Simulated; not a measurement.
Na3P:
Space group P6₃/mmc (No. 194); a = 4.925 Å, b = 4.925 Å, c = 8.772 Å, α = 90.00°, β = 90.00°, γ = 120.00°

```
atom  site  symmetry       x       y       z
----  ----  --------  ------  ------  ------
Na      2b      -6m2  0.0000  0.0000  0.2500
Na      4f       3m.  0.6667  0.3333  0.0796
P       2c      -6m2  0.3333  0.6667  0.2500
```

Relaxed at zero pressure with PBEsol (plane waves, PAW).

Problem. The volume is raised by 6 % and shape and atoms relax at that volume. What pressure results, and how do the axes share the change?

Solution. -1.3 GPa; a 1.9 %, b 1.9 %, c 2.0 %; the energy rises by 6 meV/atom.

Problem. The gap sampled on the k-mesh is 0.44 eV before. And after?

Solution. 0.29 eV.

Problem. Give the new structure.

Solution. 
Space group P6₃/mmc (No. 194); a = b = 5.0191 Å, c = 8.9509 Å, α = β = 90.00°, γ = 120.00°

```json
[
 {"atom": "Na", "site": "2b", "symmetry": "-6m2", "x": "0.0000", "y": "0.0000", "z": "0.2500"},
 {"atom": "Na", "site": "4f", "symmetry": "3m.", "x": "0.6667", "y": "0.3333", "z": "0.0791"},
 {"atom": "P", "site": "2c", "symmetry": "-6m2", "x": "0.3333", "y": "0.6667", "z": "0.2500"}
]
```

The phase is kept; no other phase was compared at this pressure.

Space group P6_3/mmc. The first step of the workflow began from a Materials Project structure, measured or hypothetical; the Crystallography Open Database files this formula in space group No. 194, but the cells were not matched. Its standing as an ambient phase is unchecked. The cell was relaxed with PBEsol under the symmetry of its start; whether a distortion lowers the energy is not shown.

Potentials: the later of the program's two PAW sets.
